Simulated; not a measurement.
Problem. Be5Au in space group F-43m (No. 216; Be on 16e, Be on 4c, Au on 4a) is relaxed with PBEsol (plane waves, PAW). What lattice parameters of the conventional cell result?

Solution. a = 6.072 Å.

The first step of the workflow began from a Materials Project structure, measured or hypothetical; the Crystallography Open Database files this formula in space group No. 216, but the cells were not matched. Whether it is the stable phase at ambient conditions was not checked. The cell was relaxed with PBEsol under the symmetry of its start; whether a distortion lowers the energy is not shown. Spin–orbit coupling is left out wherever it is not named.

Potentials: the later of the program's two PAW sets.
